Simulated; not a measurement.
hypothetical PtSe$_{2}$ (2H-MoS2 type, space group P6_3/mmc)

```
CELL_PARAMETERS angstrom
      3.57238     0.00000     0.00000
     -1.78619     3.09377     0.00000
      0.00000     0.00000    11.00089
ATOMIC_POSITIONS crystal
  Pt 0.33333 0.66667 0.25000
  Pt 0.66667 0.33333 0.75000
  Se 0.33333 0.66667 0.61397
  Se 0.66667 0.33333 0.11397
  Se 0.66667 0.33333 0.38603
  Se 0.33333 0.66667 0.88603
```

The slice is a (0001) plane (indices of the conventional cell) through the point (0.667, 0.333, 0.114) (fractional), spanned by u = [110] and v = [1 -1 0] in vectors of this cell: u (3.57 Å) and v (6.19 Å, at 90° to u). It covers one period; positions are fractions (u, v).

Computed with PBEsol (plane waves to 420 eV, PAW, scalar-relativistic). k mesh 15×15×5. These are valence fields of a PAW run, semicore shells included where kept as valence: close to a nucleus they are smooth pseudo fields. PtSe2 is run without spin polarisation. PtSe2 was placed on the 2H-MoS2 prototype; in this space group it isn't among the measured cells at hand, so it is a hypothetical phase, unless it forms under other conditions; the measured ambient cells at hand have space group No. 164. PtSe2 was relaxed with its symmetry unable to fall. Spin-orbit coupling is left out, though Pt is heavy.

Q: Sketch the valence electron density on this plane as a map.

A: 
```
|987543211111234578|
|876533211011233567|
|655432210001223455|
|444332100000123344|
|333321100000112333|
|332211000000011223|
|222111000000011122|
|221111111111111112|
|111111111111111111|
|111112222222221111|
|111222333333322211|
|112223344444332221|
|112233455655433221|
|112234567876543221|
|112234578987543221|
|112234689998643221|
|111234578987543211|
|011233567876533211|
|001223455655432210|
|000123344444332100|
|000112333333321100|
|000011223332211000|
|000011122222111000|
|111111112221111111|
|111111111111111111|
|222221111111112222|
|333322211111222333|
|444332221112223344|
|655433221112233455|
|876543221112234567|
|987543221112234578|
|998643221112234689|
```
Scale: ten equal steps from -1.36 (start of '0') to 1.66 (end of '9'), in the order '0123456789'. Values: log₁₀ of the valence density in e/Å³. The map has 18 points along u (one character each, u = 0 at the left) and 32 along v (v = 0 in the bottom row). The scale is logarithmic, as a density can span decades between atoms and voids.
